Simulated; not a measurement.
Input and command of a plane-wave DFT calculation:

```yaml
crystal:
  lattice:
    - [3.3152385058, 0.0, 0.0]
    - [-1.6576192529, 2.8710807656, 0.0]
    - [0.0, 0.0, 13.7114352976]
  atoms:
    - { symbol: W, position: [0.3333333333, 0.6666666667, 0.25] }
    - { symbol: W, position: [0.6666666667, 0.3333333333, 0.75] }
    - { symbol: Se, position: [0.3333333333, 0.6666666667, 0.628822736] }
    - { symbol: Se, position: [0.6666666667, 0.3333333333, 0.128822736] }
    - { symbol: Se, position: [0.3333333333, 0.6666666667, 0.871177264] }
    - { symbol: Se, position: [0.6666666667, 0.3333333333, 0.371177264] }
    - { symbol: Li, position: [0.0, 0.0, 0.0] }
    - { symbol: Li, position: [1.0, 0.0, 0.5] }
basis:
  ecutwfc: 500
kpoints:
  mp_grid: { grid: [6, 6, 2] }
hamiltonian:
  xc: r2scan
scf:
  occupations: { method: gaussian, width: 0.1 }
  lower_state_search: "off"
output:
  forces: true
  stress: true
  eigenvalues: true
  populations: true
magnetization:
  spin_polarized: true
```

```bash
dft run input.yaml --threads 2 --pin off --max-ram 5120MiB --backend cpu --events-out ev --progress --plain --runs-dir out
```

Processor: INTEL(R) XEON(R) PLATINUM 8581C CPU @ 2.30GHz (Emerald Rapids), 2 threads, on a host shared with other jobs.

Q: Estimate time, memory and problem size.

A: About 14 s on 2 threads of INTEL(R) XEON(R) PLATINUM 8581C CPU @ 2.30GHz (Emerald Rapids), on a shared host, peak memory 0.89 GiB. It solves 61 bands at 14 k points (the mesh reduced by the symmetry that the task leaves, which can be less than the crystal's) with about 3289 plane waves, in 14 SCF iterations.
